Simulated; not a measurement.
Values for one crystal, relaxed and computed with plane-wave PAW r²SCAN; other levels are named.

| Item | Result |
|---|---|
| Volume per atom | 14.61 Å³ |
| Electronic character | metallic (no gap) |
| Bulk modulus (Birch–Murnaghan fit) | 263 GPa |
| Gap with spin–orbit coupling | none (metallic) |
| Formation energy from the elements (no fitted shifts) | -0.81 eV/atom |
| Pressure derivative B′ | 4.3 |
| Density of states at the Fermi level | 0.16 states/eV per atom (mean over ±0.08 eV) |

Task: Pick the material that matches.
(A) MgAu, CsCl type
(B) BiPd, NiAs type
(C) TiOs, CsCl type
(D) PrAl2, cubic Laves (MgCu2 type)

Result: C, TiOs, CsCl type

Space group Pm-3m (CsCl type). The workflow started from an entry of the Crystallography Open Database (COD). Whether it is the stable phase at ambient conditions was not checked. The r²SCAN relaxation kept the symmetry of its start; whether a distortion lowers the energy is not shown. The run is not spin-polarised. The references are the lowest solids computed at this level, not always the standard phases. Spin–orbit coupling is left out wherever it is not named.

Potentials: the later of the program's two PAW sets.
